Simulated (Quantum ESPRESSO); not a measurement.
AlGa3N4, space group P-43m (No. 215):

```yaml
crystal:
  lattice:
    - [4.47169, 0.00000, 0.00000]
    - [0.00000, 4.47169, 0.00000]
    - [0.00000, 0.00000, 4.47169]
  atoms:
    - { symbol: Al, position: [0.00000, 0.00000, 0.00000] }
    - { symbol: Ga, position: [0.50000, 0.50000, 0.00000] }
    - { symbol: Ga, position: [0.00000, 0.50000, 0.50000] }
    - { symbol: Ga, position: [0.50000, 0.00000, 0.50000] }
    - { symbol: N, position: [0.75571, 0.75571, 0.24429] }
    - { symbol: N, position: [0.75571, 0.24429, 0.75571] }
    - { symbol: N, position: [0.24429, 0.24429, 0.24429] }
    - { symbol: N, position: [0.24429, 0.75571, 0.75571] }
```
The geometry is a computed Materials Project entry, not a measured one. It is AlGa3N4 in P-43m; whether this form has been observed was not checked. Stability against distortions was not tested.

| site | Wyckoff letter | site symmetry |
|---|---|---|
| Al | a | -43m |
| Ga | c | -42m |
| N | e | 3m |

Cores are frozen. Against all-electron runs on small test molecules, this scheme's |Vzz| missed by −8 % on Ga, under 1 % on N.

Where does symmetry force the field gradient to vanish or to be axial, and what does PBE PAW (JTH datasets; density from pw.x of a modified build of Quantum ESPRESSO, gradients reconstructed from it by a script) give?


```json
[
 {"site": "Al", "by symmetry": "vanishes (cubic site)", "Vzz (a.u.)": "0", "η_Q": "–"},
 {"site": "Ga", "by symmetry": "axial, η = 0 (an axis of order 3 or more)", "Vzz (a.u.)": "0.107", "η_Q": "0.00"},
 {"site": "N", "by symmetry": "axial, η = 0 (an axis of order 3 or more)", "Vzz (a.u.)": "-0.175", "η_Q": "0.00"}
]
```
